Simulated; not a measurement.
Monolayer BC₃ (BC3-type, P6/mmm in the vacuum cell, 8 atoms) under equal strain ε along x and y, atoms relaxed, plane-wave PAW PBE. Strained cells keep size and symmetry, so buckling is not allowed; words on stability below refer to the unstrained layer.

```
ε (%)  tension xx (N/m)  gap on the k-mesh (eV)
-----  ----------------  ----------------------
-4               -15.49                    0.27
-2                -7.01                    0.48
0                  0.00                    0.66
2                     ?                       ?
4                 10.40                    0.98
```

Question: Fit the shown tensions and predict the withheld one.

Answer: A parabola gives σ = 0.04 + 323.3ε + (-1613)ε² N/m, whose slope estimates C11 + C12. At ε = 0.02 that is 5.86 N/m. The run itself gave 5.74 N/m.

Question: Do the same for the gap, with a straight line.

Answer: E_g = 0.64 + (8.79)ε eV gives 0.82 eV. The run gave 0.83 eV.

The layer was typed in or built on a layer type; whether it exists free-standing was not checked. It is flat by the symmetry kept. The cell was relaxed with PBE under the symmetry of its start; its stability against distortions is not shown here.

Potentials: the later of the program's two PAW sets.
